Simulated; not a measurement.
Q: Name crystals whose computed values (r²SCAN+D4 (plane waves, PAW)) fall in these windows: HSE06 gap (eV) 3.1 to 3.9; gap (eV) 2.5 to 3.4; electron conductivity mass (mₑ) 0.32 to 0.41.

A: 

```tsv
crystal	HSE06 gap (eV)	gap (eV)	electron conductivity mass (mₑ)
BiClO, P4/nmm (Bi on 2c, Cl on 2c, O on 2a)	3.57	3.01	0.36
BN, P6/mmm (B on 1b, N on 1a)	3.74	3.02	0.40
BeS, P6_422 (Be on 3c, S on 3d)	3.57	3.15	0.39
```
Others may fit too.

Typed or built starts, not in the databases checked: BN, P6/mmm (B on 1b, N on 1a); BeS, P6_422 (Be on 3c, S on 3d). Not the usual ambient phase: BeS, P6_422 (Be on 3c, S on 3d), where zincblende is usual; BN, P6/mmm (B on 1b, N on 1a). Standing as an ambient phase not checked: BiClO, P4/nmm (Bi on 2c, Cl on 2c, O on 2a). Unstable at this level: BN, P6/mmm (B on 1b, N on 1a). All cells were relaxed under the symmetry of their starts (and spin orders); stability against distortions was not tested throughout. Scalar-relativistic: spin–orbit coupling is off unless named, which matters more the heavier the elements.

Potentials: the later of the program's two PAW sets.
